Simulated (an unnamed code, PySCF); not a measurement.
Question: A design asks for orbital gap 11 to 16 eV (CAM-B3LYP/def2-TZVPD, PySCF); atomisation energy 420 to 550 kcal/mol (CCSD(T)/CBS(cc-pVQZ,cc-pV5Z) + [CCSDT(Q) - CCSD(T)]/cc-pVDZ + core + X2C, the unnamed code); mean static polarisability 13 to 19 bohr³ (CAM-B3LYP/def2-TZVPD, PySCF). Which of the computed substances qualify?

Answer: One answer among several that fit: 

| substance | orbital gap | atomisation energy | mean static polarisability | conditions |
|---|---|---|---|---|
| BF3 (SMILES FB(F)F) | 14.10 eV | 470.6 kcal/mol | 16.2 bohr³ | gas phase, geometry B3LYP-D3(BJ)/def2-TZVP; electronic, to ground-state atoms. No spin-orbit coupling |
| CHF3 (SMILES FC(F)F) | 13.90 eV | 460.0 kcal/mol | 18.7 bohr³ | gas phase, geometry PBE0-D3(BJ)/def2-TZVP (gap, polarisability) and B3LYP-D3(BJ)/def2-TZVP (atomisation energy); electronic, to ground-state atoms. No spin-orbit coupling |

Stability and synthesis are not judged here.
